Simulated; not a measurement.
Input file:

```yaml
crystal:
  lattice:
    - [-5.512716, -5.510465, 0.029839]
    - [-0.181235, 5.661861, 5.54752]
    - [-6.999941, 7.027529, -6.731953]
  atoms:
    - { symbol: Si, position: [0.6489242568, 0.3243059068, 0.3285782281] }
    - { symbol: Si, position: [0.151782909, 0.3115284547, 0.3178200121] }
    - { symbol: Si, position: [0.649044651, 0.8123763663, 0.3374984042] }
    - { symbol: Si, position: [0.1572315584, 0.8246617804, 0.330339159] }
    - { symbol: Si, position: [0.2809865523, 0.1647964277, 0.9358628586] }
    - { symbol: Si, position: [0.4866481746, 0.4938643716, 0.2627008251] }
    - { symbol: Si, position: [0.492861162, 0.9961934212, 0.2771295827] }
    - { symbol: Si, position: [0.9820591218, 0.9847646333, 0.2644654336] }
    - { symbol: Ge, position: [0.7141564421, 0.0618940387, 0.6405779568] }
    - { symbol: Ge, position: [0.0480219879, 0.4789565125, 0.0457945719] }
    - { symbol: Ge, position: [0.9880731305, 0.4954600735, 0.2565234768] }
    - { symbol: Ge, position: [0.58116148, 0.740448441, 0.5425749915] }
    - { symbol: Sn, position: [0.9538208473, 0.8803723741, 0.0483991421] }
    - { symbol: Sn, position: [0.4232513585, 0.3008876127, 0.7254544986] }
    - { symbol: Sn, position: [0.0823756903, 0.1850678542, 0.5273782279] }
    - { symbol: Sn, position: [0.7947999623, 0.5335212876, 0.8986734052] }
    - { symbol: Sn, position: [0.320924662, 0.9432580868, 0.5406587023] }
    - { symbol: Pb, position: [0.6111500206, 0.1292927352, 0.0552276388] }
    - { symbol: Pb, position: [0.4511675594, 0.5409416893, 0.0309925736] }
    - { symbol: Pb, position: [0.9398122521, 0.8248137409, 0.6934985353] }
    - { symbol: Pb, position: [0.2107219854, 0.537435114, 0.6710885863] }
    - { symbol: Pb, position: [0.9279027724, 0.1735977755, 0.8588136017] }
    - { symbol: Pb, position: [0.7856143625, 0.4392636231, 0.5449597512] }
    - { symbol: Pb, position: [0.3132082158, 0.8247030679, 0.8717859797] }
basis:
  ecutwfc: 420
kpoints:
  mp_grid: { grid: [3, 4, 3] }
hamiltonian:
  xc: pbe
scf:
  occupations: { method: gaussian, width: 0.1 }
  n_extra_bands: 12
output:
  forces: true
  stress: true
  eigenvalues: true
  populations: true
  dos:
    method: { smearing: { sigma: 0.1, scheme: gaussian } }
    projected: true
    de: 0.02
```

Command:
```bash
dft run input.yaml --threads 4 --pin off --max-ram 9216MiB --backend cpu --events-out ev --progress --plain --runs-dir out
```

All numbers below come from DFT PBE, scalar-relativistic, plane waves, PAW.

Abridged output (iterations and final results):

```
SCF iter   1: F=—  HF=-135726.236465 eV  |F-HF|=—  |Δ(HF+E_count)|=         —  Δρ=1.77e-3  dr2=4.94e-2  ethr=1.77e-3  ⟨swp⟩=6.1  Hψ=11107  notcnv=0
SCF iter   2: F=—  HF=-135726.231578 eV  |F-HF|=—  |Δ(HF+E_count)|=   4.89e-3  Δρ=1.10e-3  dr2=2.21e-2  ethr=1.93e-5  ⟨swp⟩=2.5  Hψ=5731  notcnv=0
SCF iter   3: F=—  HF=-135726.231429 eV  |F-HF|=—  |Δ(HF+E_count)|=   1.49e-4  Δρ=5.39e-4  dr2=3.66e-3  ethr=8.62e-6  ⟨swp⟩=2.0  Hψ=5033  notcnv=0
SCF iter   4: F=—  HF=-135726.229830 eV  |F-HF|=—  |Δ(HF+E_count)|=   1.60e-3  Δρ=1.96e-4  dr2=8.59e-4  ethr=1.43e-6  ⟨swp⟩=2.0  Hψ=5032  notcnv=0
SCF iter   5: F=—  HF=-135726.229773 eV  |F-HF|=—  |Δ(HF+E_count)|=   5.69e-5  Δρ=7.98e-5  dr2=2.46e-4  ethr=3.35e-7  ⟨swp⟩=2.0  Hψ=4652  notcnv=0
SCF iter   6: F=—  HF=-135726.229761 eV  |F-HF|=—  |Δ(HF+E_count)|=   1.18e-5  Δρ=4.92e-5  dr2=5.32e-5  ethr=9.60e-8  ⟨swp⟩=2.0  Hψ=2910  notcnv=0
SCF iter   7: F=—  HF=-135726.230152 eV  |F-HF|=—  |Δ(HF+E_count)|=   3.91e-4  Δρ=1.81e-5  dr2=6.66e-6  ethr=2.08e-8  ⟨swp⟩=2.0  Hψ=4970  notcnv=0
SCF iter   8: F=—  HF=-135726.230152 eV  |F-HF|=—  |Δ(HF+E_count)|=   8.97e-8  Δρ=8.34e-6  dr2=1.03e-6  ethr=2.60e-9  ⟨swp⟩=2.0  Hψ=5039  notcnv=0
SCF iter   9: F=—  HF=-135726.230152 eV  |F-HF|=—  |Δ(HF+E_count)|=   3.43e-7  Δρ=3.80e-6  dr2=2.59e-7  ethr=4.01e-10  ⟨swp⟩=2.0  Hψ=5034  notcnv=0
SCF iter  10: F=-135726.230152 eV  HF=-135726.230152 eV  |F-HF|=1.13e-8  |Δ(HF+E_count)|=   2.15e-8  Δρ=1.27e-6  dr2=3.79e-8  ethr=3.91e-11  ⟨swp⟩=11.0  Hψ=12664  notcnv=0
SCF 1 converged in 10 iterations: F = -135726.230152 eV  dr2 = 3.79e-8
SCF converged after 10 iterations
Free energy (F): -135726.230152 eV
Harris-Foulkes:  -135726.230152 eV  (|F-HF|=1.13e-8)
Internal energy: -135726.174406 eV  (E = F + TS)
E sigma→0 (E₀):  -135726.202279 eV
Entropy (-TS):   -0.055746 eV (-2.323 meV/atom)
Fermi energy:    8.352199 eV
--- Per-component energies (eV) ---
  E_band       = -1577.901046
  E_kinetic    = 3707.535649
  E_local      = -27457.526448  (includes V_loc(G=0)·N_el)
  E_nonlocal   = 4156.269389
  E_hartree    = 12708.305630
  E_xc         = -4194.601144
  E_vxc        = -2029.396922  (∫ρ·V_xc dr)
  E_paw        = -105690.237320  (= ΣΔE_a)
  E_vpaw       = -5371.400368  (= ΣTr[D̂ρ^β])
  E_aug_tail   = 0.001574  (compensation charges beyond the density's cutoff)
  E_ewald      = -18955.921735
  E_smearing   = -0.055746  (= −TS)
--- Forces (eV/Å), atoms counted from 1 ---
  atom   1  Si     0.01712586    -0.04667053     0.03105042
  atom   2  Si     0.13774995     0.04417104     0.26765925
  atom   3  Si     0.11762179     0.05459248     0.08239474
  atom   4  Si     0.01121492     0.08092602    -0.03492133
  atom   5  Si    -0.15953318    -0.09899894    -0.24486143
  atom   6  Si    -0.04809691    -0.00365046    -0.00854894
  atom   7  Si    -0.03956225    -0.10539883    -0.03514289
  atom   8  Si    -0.01845440    -0.11828627    -0.21539945
  atom   9  Ge    -0.02297295     0.10099480    -0.05862617
  atom  10  Ge     0.05448196     0.34486549    -0.13064209
  atom  11  Ge    -0.11996156    -0.06131232    -0.00794742
  atom  12  Ge    -0.02501957    -0.24141796    -0.07107972
  atom  13  Sn    -0.09861986     0.03524913     0.18430870
  atom  14  Sn    -0.08476773    -0.19089724    -0.11357482
  atom  15  Sn    -0.02358655     0.07399197     0.08658690
  atom  16  Sn     0.02749645    -0.16094482     0.01578035
  atom  17  Sn     0.24065748    -0.05714720     0.21103932
  atom  18  Pb     0.01770986    -0.11702290    -0.04612705
  atom  19  Pb    -0.12861361     0.12418576    -0.04332517
  atom  20  Pb    -0.04665692     0.14384194    -0.16728501
  atom  21  Pb     0.05558268     0.04435517     0.16007031
  atom  22  Pb     0.18714366     0.03528579    -0.01094683
  atom  23  Pb     0.10667004     0.04069375     0.08196177
  atom  24  Pb    -0.15758742     0.07856293     0.06758577
--- Stress (GPa, compression-positive) ---
        0.328594      -0.513587       0.408839
       -0.513587       0.528241      -0.316966
        0.408839      -0.316966       0.398655
  P = ⅓ Tr σ = 0.4185 GPa (4.185 kbar)
--- Band table (eV; the first three rows and the last of 19) ---
  k-point 0: bands = ["-16.2547", "-16.2413", "-16.2342", "-16.2227", "-16.2154", "-16.2128", "-16.1770", "-16.1662", "-16.1599", "-16.1379", "-16.1182", "-16.1081", "-16.1079", "-16.1031", "-16.0992", "-16.0907", "-16.0804", "-16.0764", "-16.0671", "-16.0399", "-13.2247", "-13.2027", "-13.1856", "-13.1798", "-13.1701", "-13.1645", "-13.1605", "-13.1568", "-13.1532", "-13.1451", "-13.1361", "-13.1323", "-13.1294", "-13.1229", "-13.1205", "-13.1166", "-13.1058", "-13.0962", "-13.0829", "-13.0813", "-13.0715", "-13.0697", "-13.0616", "-13.0521", "-13.0326", "-8.8215", "-8.7849", "-8.7595", "-8.7400", "-8.7258", "-8.7170", "-8.7115", "-8.7037", "-8.6886", "-8.6751", "-8.6710", "-8.6471", "-8.61 ...
  k-point 1: bands = ["-16.2547", "-16.2413", "-16.2342", "-16.2227", "-16.2154", "-16.2128", "-16.1770", "-16.1662", "-16.1599", "-16.1379", "-16.1182", "-16.1081", "-16.1079", "-16.1031", "-16.0992", "-16.0907", "-16.0804", "-16.0764", "-16.0671", "-16.0399", "-13.2247", "-13.2027", "-13.1856", "-13.1798", "-13.1701", "-13.1645", "-13.1605", "-13.1568", "-13.1532", "-13.1451", "-13.1361", "-13.1323", "-13.1294", "-13.1229", "-13.1205", "-13.1167", "-13.1059", "-13.0962", "-13.0829", "-13.0814", "-13.0713", "-13.0698", "-13.0616", "-13.0521", "-13.0326", "-8.8215", "-8.7849", "-8.7595", "-8.7400", "-8.7258", "-8.7171", "-8.7115", "-8.7037", "-8.6886", "-8.6751", "-8.6710", "-8.6472", "-8.61 ...
  k-point 2: bands = ["-16.2547", "-16.2413", "-16.2342", "-16.2227", "-16.2154", "-16.2128", "-16.1770", "-16.1662", "-16.1599", "-16.1379", "-16.1182", "-16.1081", "-16.1079", "-16.1031", "-16.0992", "-16.0907", "-16.0804", "-16.0764", "-16.0671", "-16.0399", "-13.2247", "-13.2026", "-13.1855", "-13.1797", "-13.1701", "-13.1640", "-13.1608", "-13.1569", "-13.1532", "-13.1456", "-13.1361", "-13.1324", "-13.1291", "-13.1228", "-13.1205", "-13.1166", "-13.1058", "-13.0962", "-13.0829", "-13.0814", "-13.0716", "-13.0696", "-13.0616", "-13.0521", "-13.0324", "-8.8208", "-8.7844", "-8.7600", "-8.7419", "-8.7256", "-8.7164", "-8.7105", "-8.7046", "-8.6909", "-8.6753", "-8.6705", "-8.6483", "-8.62 ...
  k-point 18: bands = ["-16.2547", "-16.2413", "-16.2342", "-16.2227", "-16.2154", "-16.2128", "-16.1770", "-16.1662", "-16.1599", "-16.1379", "-16.1182", "-16.1081", "-16.1079", "-16.1031", "-16.0992", "-16.0907", "-16.0804", "-16.0764", "-16.0671", "-16.0399", "-13.2247", "-13.2027", "-13.1855", "-13.1798", "-13.1701", "-13.1646", "-13.1607", "-13.1572", "-13.1531", "-13.1453", "-13.1361", "-13.1324", "-13.1294", "-13.1227", "-13.1205", "-13.1170", "-13.1058", "-13.0962", "-13.0825", "-13.0813", "-13.0715", "-13.0697", "-13.0616", "-13.0518", "-13.0325", "-8.8211", "-8.7831", "-8.7617", "-8.7439", "-8.7241", "-8.7156", "-8.7129", "-8.7059", "-8.6842", "-8.6774", "-8.6721", "-8.6475", "-8.6 ...
--- Löwdin populations: 24 sites ---
  site symbol q [e]
     0     Si      3.9995
     1     Si      3.9856
     2     Si      3.9466
     3     Si      4.0139
     4     Si      4.1951
     5     Si      4.0244
     6     Si      4.0114
     7     Si      4.0114
     8     Ge     14.1753
     9     Ge     14.1504
    10     Ge     14.0328
    11     Ge     14.1113
    12     Sn     13.8391
    13     Sn     13.8759
    14     Sn     13.8476
    15     Sn     13.9158
    16     Sn     13.8561
    17     Pb     13.8367
    18     Pb     13.8801
    19     Pb     13.8664
    20     Pb     13.9805
    21     Pb     13.8760
    22     Pb     13.8491
    23     Pb     13.8486
  spilling = 0.003399 (of n_electrons = 256.000000)
```

Self-consistency was reached.

It took 88 s on 4 threads of Arm Neoverse V2, with other jobs on the host, peak memory 2.9 GiB.

The k mesh is coarse. Spin–orbit coupling is left out, which can shift energies with elements as heavy as these.